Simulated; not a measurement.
One crystal and one scan (frozen-phonon scan) at two levels, PBE (plane waves to 420 eV, PAW, scalar-relativistic) and PBEsol (plane waves to 420 eV, PAW, scalar-relativistic), each from its own relaxed cell and on its own mesh. The cell shown is that of PBE.

Starting cell, hypothetical Rh (diamond):

```
Rh
1.0
    0.00000     5.51310     5.51310
    2.75655     0.00000     2.75655
    2.75655     2.75655     0.00000
Rh
4
Direct
  0.37500   0.75000   0.75000
  0.87500   0.75000   0.75000
  0.25000   0.50000   0.50000
  0.75000   0.50000   0.50000
```

The atoms are displaced by Q × the pattern below (from a DFPT mode at L = (0.5, 0.0, 0.0), largest move 1; Q in Å), at fixed cell. (q is in reciprocal vectors of the primitive cell; the cell shown is doubled to hold the pattern.)

| atom | x | y | z |
|---|---|---|---|
| Rh1 | -0.577 | 0.577 | 0.577 |
| Rh2 | 0.577 | -0.577 | -0.577 |
| Rh3 | 0.577 | -0.577 | -0.577 |
| Rh4 | -0.577 | 0.577 | 0.577 |

Rh is run without spin polarisation. Rh was placed on the diamond prototype; in this space group it isn't among the measured cells at hand, so it is a hypothetical phase, unless it forms under other conditions; the measured ambient cells at hand have space group No. 225. Rh was relaxed with its symmetry unable to fall. With partly filled bands, energies and forces of such displacements shift with the k mesh and the smearing. Both scans cover Q from -0.100 to 0.100 Å.

ΔE (meV/cell), each from the undisplaced structure of its own level:

```json
[
 {"Q (Å)": "-0.100", "PBE": "220", "PBEsol": "245"},
 {"Q (Å)": "-0.083", "PBE": "155", "PBEsol": "173"},
 {"Q (Å)": "-0.067", "PBE": "101", "PBEsol": "withheld"},
 {"Q (Å)": "-0.050", "PBE": "57", "PBEsol": "64"},
 {"Q (Å)": "-0.033", "PBE": "26", "PBEsol": "29"},
 {"Q (Å)": "-0.017", "PBE": "6", "PBEsol": "7"},
 {"Q (Å)": "0.000", "PBE": "0", "PBEsol": "0"},
 {"Q (Å)": "0.017", "PBE": "6", "PBEsol": "7"},
 {"Q (Å)": "0.033", "PBE": "26", "PBEsol": "29"},
 {"Q (Å)": "0.050", "PBE": "57", "PBEsol": "64"},
 {"Q (Å)": "0.067", "PBE": "101", "PBEsol": "withheld"},
 {"Q (Å)": "0.083", "PBE": "155", "PBEsol": "173"},
 {"Q (Å)": "0.100", "PBE": "220", "PBEsol": "245"}
]
```

### Question
Estimate the PBEsol value at 0.067 from the PBE value there and the ratio of the two levels in the two nearest given rows on that side of the minimum.

### Answer
At 0.083 and 0.050 the ratio PBEsol/PBE averages 1.119, which gives 1.119 × 101 = 113 meV/cell. The calculation gives 112 meV/cell, +10.9 % against PBE.

(A displaced cell: forces are minus the slopes of the energy, force constants its curvatures, and phonons follow from these.)
